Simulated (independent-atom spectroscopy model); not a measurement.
# Photoelectron survey of LaB₄

Material: LaB₄, density 5.393 g/cm³ (from a DFT-relaxed cell). Simulated survey. Each area is atoms × Dirac-Hartree-Slater cross section × dipole angular factor (unpolarised light) × TPP-2M mean free path, with flat transmission and tabulated elemental binding energies, so there are no chemical shifts. The TPP-2M gap parameter is set to 0, which shortens the paths if the solid is an insulator. Listed are full shells bound by more than 14 eV, with kinetic energy above 150 eV and area above 1 % of the strongest (a doublet is listed only if both partners pass the cuts on binding and kinetic energy, and then whole if its stronger partner passes 1 %); Auger lines and the 2s levels of N, O and F are left out, and shallow levels are bands in real solids.

Input settings:

```yaml
task: "xps"
elements: ["La", "B"]
counts: [1, 4]
density: 5.393   # g/cm^3
photon_energy: 1486.7   # eV
source_analyser_angle: 54.7   # deg
valence_electrons: 21
tpp_gap_parameter: 0.0   # eV
```

Conditions: photon energy 1486.7 eV, 54.7° between source and analyser.

```tsv
binding energy (eV)	assignment	relative intensity
16.8	La 5p3/2	3.1
19.3	La 5p1/2	1.5
34.3	La 5s	1.6
102.5	La 4d5/2	24.5
105.3	La 4d3/2	17.0
188.0	B 1s	11.8
196.0	La 4p3/2	17.6
205.8	La 4p1/2	8.5
274.7	La 4s	6.9
836.0	La 3d5/2	100.0
853.0	La 3d3/2	67.9
1128.0	La 3p3/2	29.9
1209.0	La 3p1/2	11.6
```

**Question.** How do the shares of the listed intensity compare with the atomic fractions?

**Answer.** La: 96.1 % of the intensity, 20.0 % of the atoms; B: 3.9 % of the intensity, 80.0 % of the atoms. Subshell cross sections and mean free paths differ from peak to peak.
